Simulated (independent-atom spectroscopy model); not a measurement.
Simulated microprobe data: single-scattering Monte Carlo (8000 tracks, Dirac elastic cross sections, Joy-Luo stopping), k-ratios against notional pure-element standards, absorption on the way out, no fluorescence or Coster-Kronig feeding. H to Be give no line.

**Question.** At 10 keV and take-off angle 40° a compound of density 2.473 g/cm³ gives the k-ratios Mg Kα 0.311, Sc Kα 0.612. It holds only these elements. What is its simplest formula?

**Answer.** The composition follows by iterating the matrix correction: MgSc, with mass fractions Mg 35.1 %, Sc 64.9 %. The matrix corrections, mass fraction over k-ratio, are Mg 1.13, Sc 1.06; the escaping fractions of the generated X-rays are Mg 0.76, Sc 0.98.

Run: 0.58 s of CPU time on 1 thread of Intel(R) Xeon(R) Processor @ 2.60GHz (shared host), peak memory 0.87 GiB. The time includes the standards where they had not yet been cached.
